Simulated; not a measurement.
Question: Each is relaxed and computed with LDA (plane waves, PAW). Which is the only one with a gap?
(A) SnCl2, Pnma (Sn on 4c, Cl on 4c, Cl on 4c)
(B) HfSi, Pnma (Si on 4c, Hf on 4c)
(C) GeRh2, Pnma (Ge on 4c, Rh on 4c, Rh on 4c)
(D) SnSb, rock salt

Answer: A, SnCl2, Pnma (Sn on 4c, Cl on 4c, Cl on 4c). SnCl2: gap 2.85 eV (indirect); GeRh2: metal; HfSi: metal; SnSb: metal. Standing as an ambient phase not checked: SnCl2, Pnma (Sn on 4c, Cl on 4c, Cl on 4c); GeRh2, Pnma (Ge on 4c, Rh on 4c, Rh on 4c); HfSi, Pnma (Si on 4c, Hf on 4c); SnSb, rock salt. Weakly bound layers, chains or molecules computed without a dispersion correction, so cells and soft constants are ill determined: SnCl2, Pnma (Sn on 4c, Cl on 4c, Cl on 4c). All cells were relaxed under the symmetry of their starts (and spin orders); stability against distortions was not tested throughout. Rows with no word on spin ran without spin polarisation. Scalar-relativistic: spin–orbit coupling is off unless named, which matters more the heavier the elements.

Potentials: the later of the program's two PAW sets.
